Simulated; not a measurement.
KNbO3:
```cif
data_KNbO3
_chemical_formula_sum 'K1 Nb1 O3'
_space_group_name_H-M_alt 'Pm-3m'
_space_group_IT_number 221
_space_group_name_Hall '-P 4 2 3'
_cell_length_a 4.02647
_cell_length_b 4.02647
_cell_length_c 4.02647
_cell_angle_alpha 90.000
_cell_angle_beta 90.000
_cell_angle_gamma 90.000
loop_
_atom_site_label
_atom_site_type_symbol
_atom_site_symmetry_multiplicity
_atom_site_Wyckoff_symbol
_atom_site_fract_x
_atom_site_fract_y
_atom_site_fract_z
_atom_site_occupancy
K1 K 1 b 0.50000 0.50000 0.50000 1
Nb1 Nb 1 a 0.00000 0.00000 0.00000 1
O1 O 3 d 0.00000 0.00000 0.50000 1
```

Relaxed with PBE.

Question: Which orbitals make up the states near the band edges at the PBE level (PAW)?

Answer: Top 1 eV of the valence band: O 2p 97 %. Bottom 1 eV of the conduction band: Nb 4d 86 %, O 2p 12 %. Projections are on Löwdin-orthogonalised atomic valence shells; empty p or d shells of many metals are not among them.

Question: Tabulate the density of states.

Answer: States/eV per cell of 5 atoms, in 0.25 eV bins, energy from the valence-band maximum.

| E (eV) | total | O 2p | Nb 4d | O 2s |
|---|---|---|---|---|
| -7.87 | 0.00 | 0.00 | 0.00 | 0.00 |
| -7.62 | 0.00 | 0.00 | 0.00 | 0.00 |
| -7.37 | 0.00 | 0.00 | 0.00 | 0.00 |
| -7.12 | 0.00 | 0.00 | 0.00 | 0.00 |
| -6.87 | 0.00 | 0.00 | 0.00 | 0.00 |
| -6.62 | 0.00 | 0.00 | 0.00 | 0.00 |
| -6.37 | 0.00 | 0.00 | 0.00 | 0.00 |
| -6.12 | 0.00 | 0.00 | 0.00 | 0.00 |
| -5.87 | 0.00 | 0.00 | 0.00 | 0.00 |
| -5.62 | 0.00 | 0.00 | 0.00 | 0.00 |
| -5.37 | 0.00 | 0.00 | 0.00 | 0.00 |
| -5.12 | 2.19 | 1.33 | 0.80 | 0.01 |
| -4.87 | 2.37 | 1.51 | 0.72 | 0.02 |
| -4.62 | 2.00 | 1.34 | 0.49 | 0.03 |
| -4.37 | 1.62 | 1.12 | 0.36 | 0.03 |
| -4.12 | 2.52 | 1.71 | 0.63 | 0.03 |
| -3.87 | 3.34 | 2.25 | 0.88 | 0.04 |
| -3.62 | 3.51 | 2.41 | 0.87 | 0.04 |
| -3.37 | 3.57 | 2.49 | 0.87 | 0.03 |
| -3.12 | 3.97 | 2.83 | 0.93 | 0.03 |
| -2.87 | 5.04 | 3.68 | 1.14 | 0.04 |
| -2.62 | 5.23 | 3.92 | 1.10 | 0.03 |
| -2.37 | 4.17 | 3.43 | 0.55 | 0.02 |
| -2.12 | 2.31 | 1.93 | 0.27 | 0.02 |
| -1.87 | 1.80 | 1.52 | 0.19 | 0.02 |
| -1.62 | 3.32 | 2.94 | 0.18 | 0.03 |
| -1.37 | 3.85 | 3.55 | 0.13 | 0.02 |
| -1.12 | 6.93 | 6.50 | 0.20 | 0.03 |
| -0.87 | 6.14 | 5.86 | 0.12 | 0.02 |
| -0.62 | 3.12 | 3.04 | 0.02 | 0.00 |
| -0.37 | 2.76 | 2.72 | 0.01 | 0.00 |
| -0.12 | 2.23 | 2.21 | 0.00 | 0.00 |
| 0.13 | 0.00 | 0.00 | 0.00 | 0.00 |
| 0.38 | 0.00 | 0.00 | 0.00 | 0.00 |
| 0.63 | 0.00 | 0.00 | 0.00 | 0.00 |
| 0.88 | 0.00 | 0.00 | 0.00 | 0.00 |
| 1.13 | 0.00 | 0.00 | 0.00 | 0.00 |
| 1.38 | 0.00 | 0.00 | 0.00 | 0.00 |
| 1.63 | 0.20 | 0.01 | 0.19 | 0.00 |
| 1.88 | 0.79 | 0.06 | 0.72 | 0.00 |
| 2.13 | 0.78 | 0.10 | 0.67 | 0.00 |
| 2.38 | 0.98 | 0.16 | 0.80 | 0.00 |
| 2.63 | 1.11 | 0.22 | 0.87 | 0.00 |
| 2.88 | 1.22 | 0.27 | 0.91 | 0.00 |
| 3.13 | 1.51 | 0.37 | 1.08 | 0.00 |
| 3.38 | 1.76 | 0.47 | 1.22 | 0.00 |
| 3.63 | 2.10 | 0.59 | 1.41 | 0.00 |
| 3.88 | 3.04 | 0.91 | 1.99 | 0.00 |
| 4.13 | 4.12 | 1.28 | 2.62 | 0.00 |
| 4.38 | 2.39 | 0.74 | 1.45 | 0.00 |
| 4.63 | 1.83 | 0.58 | 1.06 | 0.00 |
| 4.88 | 1.53 | 0.50 | 0.85 | 0.00 |
| 5.13 | 0.67 | 0.22 | 0.37 | 0.00 |
| 5.38 | 0.47 | 0.01 | 0.33 | 0.09 |
| 5.63 | 0.72 | 0.04 | 0.49 | 0.13 |
| 5.88 | 0.74 | 0.06 | 0.50 | 0.13 |
| 6.13 | 0.90 | 0.09 | 0.59 | 0.16 |
| 6.38 | 1.06 | 0.12 | 0.68 | 0.18 |

This is a known high-temperature phase of the composition, computed here at zero pressure and temperature. The cell was relaxed with PBE under the symmetry of its start. At this level the phase is dynamically unstable (imaginary phonons). The run is not spin-polarised. Spin–orbit coupling is left out wherever it is not named.

Potentials: the later of the program's two PAW sets.
